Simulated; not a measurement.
AlNi₃:
```
AlNi3
1.0
    3.51917     0.00000     0.00000
    0.00000     3.51917     0.00000
    0.00000     0.00000     3.51917
Al Ni
1 3
Direct
  0.00000   0.00000   0.00000
  0.00000   0.50000   0.50000
  0.50000   0.00000   0.50000
  0.50000   0.50000   0.00000
```
The run started spin-polarised and ended ferromagnetic.

Relaxed with PBEsol. Special points in fractions of this cell's reciprocal vectors: Γ (0.000, 0.000, 0.000); X (0.000, 0.500, 0.000); M (0.500, 0.500, 0.000); R (0.500, 0.500, 0.500).

Q: List the band energies nearest the Fermi level at these points for DFT-PBEsol with PAW potentials.

A: In eV from the Fermi level; about four levels below and three above (degenerate sets whole), none deeper than 8.9 eV; … stands for higher levels left out; points with the same levels are listed once.

```tsv
k	below	above
Γ ↑	-0.24 -0.05 -0.05 -0.05	0.82 0.82 0.82
X ↑	-1.21 -1.07 -0.50 -0.04	5.62 5.62 5.67 5.67
M ↑	-1.25 -1.01 -0.98 -0.59	0.90 0.90 8.26 8.26
R ↑	-0.34 -0.23 -0.23 -0.23	3.64 …
Γ ↓	-1.21 -1.21 -1.21 -0.37 -0.37	0.03 0.36 0.36 0.36
X ↓	-0.97 -0.97 -0.84 -0.30	0.36 5.68 5.68
M ↓	-1.12 -0.79 -0.63 -0.46	1.18 1.18 8.31 8.31
R ↓	-1.18 -1.18 -1.18 -0.91 -0.91 -0.35	0.12 0.12 0.12
```

Space group Pm-3m (Cu3Au type). The PBEsol relaxation kept the symmetry of its start. The final state is ferromagnetic, the only order run, not a proven ground state.

Potentials: the later of the program's two PAW sets.
